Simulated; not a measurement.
## How far is this InAg2 from the hull?

The calculation used an electronic-structure code, DFT PBE, scalar-relativistic, plane waves, PAW. Settings: cutoff 420 eV, Γ-centred meshes spaced at most about 0.3 Å⁻¹, and about 0.25 Å⁻¹ or finer for metals (2π included), Gaussian smearing. No spin polarisation.

Energies over the elements count from the elements' standard structures at the same level, with no fitted energy shifts.

All energies are static (0 K, no zero-point motion).

The competitors are the elements and 6 reference phases of this chemical system (from databases or known types: In2Ag, In3Ag, In4Ag9, InAg, InAg3, InAg4), relaxed at the same level; other known phases may be missing.

The candidate was reached from: close-packed layers stacked ABC.

```yaml
crystal:
  lattice:
    - [3.12337, 0.00000, 0.00000]
    - [-1.56169, 2.70492, 0.00000]
    - [0.00000, 0.00000, 7.14715]
  atoms:
    - { symbol: In, position: [0.00000, 0.00000, 0.00000] }
    - { symbol: Ag, position: [0.33333, 0.66667, 0.34051] }
    - { symbol: Ag, position: [0.66667, 0.33333, 0.65949] }
```

Task: Where does it stand against these competitors?

Result: Not stable. Its formation energy is 0.030 eV/atom. The lowest competing mixture at this composition is this:

```csv
phase,space group,source,share of atoms,ΔE_f (eV/atom)
In2Ag,I4/mcm (No. 140),Materials Project,0.0714,-0.040
In4Ag9,P-43m (No. 215),Materials Project,0.9286,-0.053
```

The mixture lies at -0.052 eV/atom, and the candidate lies 82 meV/atom above it. The candidate matches no cell in the subsets of the Crystallography Open Database and the Materials Project at hand. It is metastable at best. Whether it is a true minimum wasn't tested by phonons.
